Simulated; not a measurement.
**Ba (bcc, W type): energy against volume**

Ba (bcc, W type)

Space group Im-3m (No. 229); a = b = c = 5.0212 Å, α = β = γ = 90.00°

| atom | site | symmetry | x | y | z |
|---|---|---|---|---|---|
| Ba | 2a | m-3m | 0.0000 | 0.0000 | 0.0000 |
(The calculation used a cell of 1 atom; values per cell refer to that cell.)

This relaxed cell (volume V₀) is scaled evenly in all directions, its shape held. Symmetry pins the atoms to their sites.

Computed with PBE (plane waves to 420 eV, PAW, scalar-relativistic). k mesh 13×13×13 (Γ-centred), Fermi-Dirac smearing 0.05 eV. The energy includes the smearing's −TS. Compression counts positive. Ba was relaxed with its symmetry unable to fall. The relaxation of Ba began in Cmcm and ended in this group. The zero of ΔE is the relaxed starting cell.

```
V (Å³/cell)  ΔE (eV/atom)  P (GPa)
-----------  ------------  -------
56.97               0.020      1.1
58.55               0.011      0.8
60.13               0.005      0.5
61.72               0.001      0.2
63.30               0.000      0.0
64.88               0.001     -0.2
66.46               0.004     -0.4
68.05               0.009     -0.6
69.63               0.015     -0.7
```

Read from the data:

- Pressure at the smallest volume = 1.1 GPa
- Energy cost of the largest compression = 20 meV/atom
- Energy cost of the largest expansion = 15 meV/atom
- Bulk modulus B₀ (third-order Birch-Murnaghan fit) = 8.8 GPa
- Pressure derivative B₀′ (fit) = 2.9
- Equilibrium volume of the fit = 63.30 Å³/atom
- Pressure for 5 % compression (fit) = 0.5 GPa

(Under strain, the slope of the energy per volume gives the stress and its curvature an elastic modulus.)
